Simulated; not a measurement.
Polymorphs of CdTe, each relaxed with plane-wave PAW r²SCAN:

A: zinc blende (F-43m), a = b = c = 6.5578 Å, α = β = γ = 90.00°

B: P6_422, a = b = 4.561 Å, c = 10.469 Å, α = β = 90.00°, γ = 120.00°

C: rock salt (Fm-3m), a = b = c = 6.0834 Å, α = β = γ = 90.00°

D: P-6m2, a = b = 4.2241 Å, c = 3.7790 Å, α = β = 90.00°, γ = 120.00°

Task: Rank these by energy per atom at 0 K (lowest first), as r²SCAN gives it.

Result: A (+0 meV/atom), B (+97 meV/atom), C (+168 meV/atom), D (+368 meV/atom)

Task: Give each one's gap.

Result: A 1.16 eV; B 0.60 eV; C no gap; D no gap.

Constructed cells (a structure type filled with these elements, in neither database checked): D. Not the usual ambient phase: B; C; D. All cells were relaxed under the symmetry of their starts (and spin orders); stability against distortions was not tested throughout. Spin–orbit coupling is left out wherever it is not named.

Energies hold the estimated change up to a 700 eV cutoff; steps of a few meV lie near the error of the meshes.

Potentials: the later of the program's two PAW sets.
